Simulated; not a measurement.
O3 on a (001) slab of SnSe2 (P-3m1 (No. 164)), 3 planes, outer planes Se (top) and Se (bottom), 1 a cell of 51.1 Å², relaxed and still whole (its atoms last):

```yaml
crystal:
  lattice:
    - [7.67810, 0.00000, 0.00000]
    - [-3.83905, 6.64943, 0.00000]
    - [0.00000, 0.00000, 21.18800]
  atoms:
    - { symbol: Se, position: [0.33333, 0.16667, 0.37757] }
    - { symbol: Se, position: [0.33333, 0.66667, 0.37757] }
    - { symbol: Se, position: [0.83333, 0.16667, 0.37757] }
    - { symbol: Se, position: [0.83333, 0.66667, 0.37757] }
    - { symbol: Sn, position: [0.99969, 0.99981, 0.45293] }
    - { symbol: Sn, position: [0.00035, 0.49995, 0.45367] }
    - { symbol: Sn, position: [0.49837, 0.99637, 0.45211] }
    - { symbol: Sn, position: [0.49981, 0.49983, 0.45298] }
    - { symbol: Se, position: [0.16722, 0.33209, 0.52807] }
    - { symbol: Se, position: [0.16840, 0.83540, 0.52816] }
    - { symbol: Se, position: [0.66410, 0.32829, 0.52804] }
    - { symbol: Se, position: [0.66594, 0.83334, 0.52789] }
    - { symbol: O, position: [0.78885, 0.60099, 0.62630] }
    - { symbol: O, position: [0.87913, 0.54115, 0.66480] }
    - { symbol: O, position: [0.01826, 0.51486, 0.64062] }
```

Method: DFT PBE+D3(BJ), scalar-relativistic, plane waves, PAW. Settings: cutoff 420 eV, Γ-centred mesh 3×3×1 on the computed 15-atom cell, Gaussian smearing of 0.05 eV; no spin polarisation. A dipole correction removes the field between periodic images along c.

It binds with 0.29 eV a molecule against the clean slab and the free molecule (no zero-point or thermal terms); its shortest contact is O–Se 2.76 Å. Take first-order desorption with no barrier to adsorption, no reaction on the face and an assumed prefactor of 10^13 s⁻¹.

Q: How long does a molecule stay at 473 K?

A: τ = ν⁻¹·exp(E/k_BT) with k_BT = 0.0408 eV: E/k_BT = 7.1, so τ ≈ 1×10^-10 s. At about one hit a site a second (10⁻⁶ mbar) the coverage is near τ × 1 s⁻¹, so a layer needs more than atmospheric pressure.

Q: Where does its peak lie in a desorption experiment heated at 5 K/s?

A: The peak obeys E/(k_B·T_p²) = (ν/β)·exp(−E/k_BT_p). Solving gives T_p ≈ 113 K (E/k_BT_p = 29.7). An error of 0.1 eV in E moves it by about 39 K, and larger molecules have larger prefactors, which lowers it.

Q: Is this physisorption or chemisorption?

A: The tightest contact, O–Se 2.76 Å, is 1.49 times the sum of covalent radii, and deformation and lateral interaction add up to +0.03 eV; about 0.10 e cross the plane between them. This is physisorption.

The clean reference is an ideal cut relaxed in this small cell. Real faces with dangling bonds reconstruct or are passivated, and a lower clean face would weaken the binding, shorten τ and lower T_p.

Wall time of the runs, where recorded: PBE+D3(BJ) cell relaxation (3 atoms), 3.5 s; PBE+D3(BJ) single point (3 runs, 3 to 15 atoms), 1.8 to 13 s each; PBE+D3(BJ) relaxation (5 runs, 3 to 15 atoms), 5.4 s to 12 min each. They ran on 4 threads of various AMD EPYC and Intel Xeon processors. Launch command of the longest: `dft run input.yaml --threads 4 --pin off --max-ram 10240MiB --backend cpu --events-out ev --progress --plain --runs-dir out`. The times give a sense of scale, and aren't a controlled comparison. The hosts were shared, so the times are rough. The program was a development build.
